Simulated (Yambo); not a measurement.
Yambo run on KPO2H2 (space group C2/c, No. 15). The wavefunctions are norm-conserving PBEsol (Quantum ESPRESSO, 84 Ry, without SOC) ones on a 2×2×2 mesh (28 occupied bands); a = b = 5.256 Å, c = 7.289 Å, α = β = 107.51°, γ = 90.30°.

Yambo input:

```
rim_cut
HF_and_locXC
RandQpts= 1000000
RandGvec= 1 Ry
EXXRLvcs= 84 Ry
VXCRLvcs= 336 Ry
% QPkrange
 1 | 1 | 28 | 29 |
 3 | 3 | 28 | 29 |
 4 | 4 | 28 | 29 |
 5 | 5 | 28 | 29 |
 6 | 6 | 28 | 29 |
 7 | 7 | 28 | 29 |
 8 | 8 | 28 | 29 |
%
```

k points by index: 1 = Γ, 3 = (0, -0.5, 0), 4 = (0, -0.5, -0.5), 5 = (-0.5, -0.5, 0), 6 = (-0.5, -0.5, -0.5), 7 = (0.5, 0, 0), 8 = (0.5, 0, 0.5).

Table of the .hf output:

```
#    K-point    Band    Eo [eV]    Ehf [eV]    Vxc [eV]    Vnlxc [eV]
#
    1    28    -0.093056    -5.104080    -16.65043    -21.66145
    1    29    5.333639    9.804535    -9.541698    -5.070802
    3    28    -0.220559    -5.301162    -16.64332    -21.72393
    3    29    5.660539    10.18297    -9.764788    -5.242361
    4    28    -0.096829    -5.070680    -16.47547    -21.44932
    4    29    5.379263    9.675312    -9.788868    -5.492818
    5    28    0.000000    -4.939453    -16.62197    -21.56142
    5    29    4.965298    9.460642    -8.972459    -4.477115
    6    28    -0.258857    -5.263255    -16.24427    -21.24867
    6    29    5.804273    10.25817    -9.638276    -5.184380
    7    28    -0.220561    -5.301159    -16.64333    -21.72393
    7    29    5.660540    10.18296    -9.764793    -5.242375
    8    28    -0.096826    -5.070677    -16.47547    -21.44932
    8    29    5.379263    9.675311    -9.788877    -5.492829
```
Exchange alone, without screening.

Geometry of the Materials Project entry, not relaxed at this level.

The structure is a Materials Project entry; no match was found in the copy of COD used, and its stability was not checked.
